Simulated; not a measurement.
A run. Input:

Input:
```yaml
crystal:
  lattice:
    - [3.1604669911, 0.0, 0.0]
    - [-1.5802334955, 2.7370447021, 0.0]
    - [0.0, 0.0, 4.9955991366]
  atoms:
    - { symbol: Hf, position: [0.3333333333, 0.6666666667, 0.75] }
    - { symbol: Hf, position: [0.6666666667, 0.3333333333, 0.25] }
kpoints:
  mp_grid: { grid: [15, 15, 8] }
  band_path:
    path:
      - [[0.0, 0.0, 0.0], [0.5, 0.0, 0.0], [0.3333333333, 0.3333333333, 0.0], [0.0, 0.0, 0.0], [0.0, 0.0, 0.5], [0.5, 0.0, 0.5], [0.3333333333, 0.3333333333, 0.5], [0.0, 0.0, 0.5]]  # Γ-M-K-Γ-A-L-H-A
      - [[0.5, 0.0, 0.5], [0.5, 0.0, 0.0]]  # L-M
      - [[0.3333333333, 0.3333333333, 0.5], [0.3333333333, 0.3333333333, 0.0]]  # H-K
    npoints: 12
basis: { xc_grid: 2 }
hamiltonian:
  xc: pbesol
  pseudopotentials: { paw: { folder: ./paw }, kind: paw }
scf:
  n_extra_bands: 8
  convergence: { dr2_threshold: 0.0000000001 }
  occupations: { method: gaussian, width: 0.1 }
checkpoint: { write: metal.run }
output:
  forces: true
  stress: true
  eigenvalues: true
  cutoff_correction: 700 eV
  dos:
    e_range: [-15.0, 12.0]
    de: 0.05
    nscf_kmesh: { grid: [23, 23, 13] }
    projected: { site_lists: { cell: [Hf] } }
```

Output (shortened):

```
Pseudopotential: Hf, paw, valence charge 26
Functional definition: PBEsol
Crystal: 2 atoms, lattice volume = 43.214 Å³
Basis set: ecut = 420 eV, 845 PW (Γ), exchange–correlation on 48×48×72 points (8 copies of the dense FFT grid, shifted against one another)
Bands: 34, of which v1, the nominal top of the filled ones, is band 26 counted from 1 (25 counted from 0)
Symmetry: 24 space group operations
Space group: P63/mmc (ITA 194), of the structure as read, at distance tolerance 3.5e-5 Å
k-points: 135 of 1800
SCF iter   1: F=—  HF=-31197.858286 eV  |F-HF|=—  |Δ(HF+E_count)|=         —  Δρ=3.61e-2  dr2=6.73e-1  ethr=3.10e-3  ⟨swp⟩=5.4  Hψ=16415  notcnv=0  defer=25
preconditioner: auto → Kerker (q_TF=auto, 2.814 Å⁻¹)
SCF iter   2: F=—  HF=-31197.710127 eV  |F-HF|=—  |Δ(HF+E_count)|=   1.48e-1  Δρ=2.27e-2  dr2=2.62e-1  ethr=1.29e-3  ⟨swp⟩=3.1  Hψ=8918  notcnv=0  defer=305
SCF iter   3: F=—  HF=-31197.655794 eV  |F-HF|=—  |Δ(HF+E_count)|=   5.43e-2  Δρ=9.62e-3  dr2=4.72e-2  ethr=5.03e-4  ⟨swp⟩=2.0  Hψ=7584  notcnv=0  defer=305
SCF iter   4: F=—  HF=-31197.607907 eV  |F-HF|=—  |Δ(HF+E_count)|=   4.79e-2  Δρ=3.10e-3  dr2=2.03e-3  ethr=9.07e-5  ⟨swp⟩=2.0  Hψ=8575  notcnv=0  defer=305
SCF iter   5: F=—  HF=-31197.608999 eV  |F-HF|=—  |Δ(HF+E_count)|=   1.09e-3  Δρ=6.81e-4  dr2=1.94e-4  ethr=3.91e-6  ⟨swp⟩=2.1  Hψ=6186  notcnv=0  defer=305
SCF iter   6: F=—  HF=-31197.609175 eV  |F-HF|=—  |Δ(HF+E_count)|=   1.76e-4  Δρ=1.42e-4  dr2=6.94e-6  ethr=3.74e-7  ⟨swp⟩=2.0  Hψ=7804  notcnv=0  defer=305
SCF iter   7: F=—  HF=-31197.609175 eV  |F-HF|=—  |Δ(HF+E_count)|=   2.32e-7  Δρ=3.27e-5  dr2=4.75e-7  ethr=1.34e-8  ⟨swp⟩=2.4  Hψ=7943  notcnv=0  defer=305
SCF iter   8: F=—  HF=-31197.609172 eV  |F-HF|=—  |Δ(HF+E_count)|=   2.67e-6  Δρ=6.40e-6  dr2=1.91e-8  ethr=9.13e-10  ⟨swp⟩=2.3  Hψ=6132  notcnv=0  defer=305
SCF iter  10: F=-31197.609172 eV  HF=-31197.609172 eV  |F-HF|=7.28e-12  |Δ(HF+E_count)|=  3.64e-12  Δρ=2.40e-7  dr2=2.14e-11  ethr=1.00e-12  ⟨swp⟩=12.5  Hψ=24508  notcnv=0
SCF 1 converged in 10 iterations: F = -31197.609172 eV  dr2 = 2.14e-11
NSCF: frozen V_eff on 111 k-points
NSCF: frozen V_eff on 392 k-points
SCF converged after 10 iterations
Free energy (F): -31197.609172 eV
Harris-Foulkes:  -31197.609172 eV  (|F-HF|=7.28e-12)
Internal energy: -31197.601758 eV  (E = F + TS)
E sigma→0 (E₀):  -31197.605465 eV
Entropy (-TS):   -0.007414 eV (-3.707 meV/atom)
Estimated correction to a cutoff of 700 eV: -0.002689 eV
Fermi energy:    18.712543 eV
--- Per-component energies (eV) ---
  E_band       = 14.713186
  E_kinetic    = 820.892222
  E_local      = -12450.750360  (includes V_loc(G=0)·N_el)
  E_nonlocal   = 129.165692
  E_hartree    = 6073.810054
  E_xc         = -529.935808
  E_vxc        = -510.094803  (∫ρ·V_xc dr)
  E_paw        = -15151.019459  (= ΣΔE_a)
  E_vpaw       = -122.119795  (= ΣTr[D̂ρ^β])
  E_aug_tail   = 0.000185  (compensation charges beyond the density's cutoff)
  E_ewald      = -10092.266395
  E_core_change = 2.502112  (= ΣΔE_core)
  E_smearing   = -0.007414  (= −TS)
  E_closure    =  0.000000  (closes the sum)
  Σ components = -31197.609172   (vs F -31197.609172, Δ=0.00e0)
  [band-id]    e_kinetic+e_local+e_nonlocal+2·e_hartree+e_vxc+e_vpaw+e_augmentation_tail = 14.713247   (vs E_band 14.713186, Δ=6.13e-5)
--- Forces (eV/Å), atoms counted from 1 ---
  atom   1  Hf     0.00000000     0.00000000     0.00000000
  atom   2  Hf     0.00000000     0.00000000     0.00000000
  max |Σ_I F_I| component: 7.40e-17 eV/Å
--- Stress (GPa, compression-positive) ---
        0.000415       0.000000       0.000000
        0.000000       0.000415       0.000000
        0.000000       0.000000      -0.000363
  P = ⅓ Tr σ = 0.0002 GPa (0.002 kbar)
--- Band table (eV; the first three rows and the last of 135) ---
  k-point 0: bands = ["-43.1235", "-43.0394", "-12.3104", "-11.4718", "-11.4718", "-11.3273", "-11.3270", "-11.3270", "6.9385", "6.9765", "6.9775", "6.9775", "6.9789", "6.9789", "6.9844", "6.9915", "6.9915", "7.0002", "7.0213", "7.0213", "7.0677", "7.0717", …
  k-point 1: bands = ["-43.1203", "-43.0426", "-12.2756", "-11.4663", "-11.4663", "-11.3677", "-11.3325", "-11.3325", "6.9390", "6.9675", "6.9675", "6.9785", "6.9802", "6.9863", "6.9863", "6.9912", "6.9912", "7.0016", "7.0246", "7.0246", "7.0678", "7.0715", …
  k-point 2: bands = ["-43.1113", "-43.0518", "-12.1755", "-11.4813", "-11.4507", "-11.4507", "-11.3483", "-11.3483", "6.9410", "6.9605", "6.9605", "6.9713", "6.9761", "6.9761", "6.9836", "7.0025", "7.0048", "7.0048", "7.0291", "7.0291", "7.0682", "7.0711", …
  k-point 134: bands = ["-43.0341", "-43.0341", "-12.0808", "-12.0808", "-11.8428", "-11.8428", "-11.4797", "-11.4797", "6.9736", "6.9736", "6.9770", "6.9770", "6.9891", "6.9891", "6.9971", "6.9971", "6.9984", "6.9984", "7.0010", "7.0010", "7.0479", "7.0479", …
```

Cost: roughly 50 core-seconds on shared cores.

Space group P6_3/mmc (hcp (Mg type)). Symmetry was held in the PBEsol relaxation. The run is not spin-polarised. Scalar-relativistic: spin–orbit coupling is off unless named, which matters more the heavier the elements.

Potentials: the earlier of the program's two PAW sets. The files were generated under PBE; for other functionals the program regenerates the frozen cores, and for LDA and PBEsol the local potential too.

The program is a plane-wave DFT code.
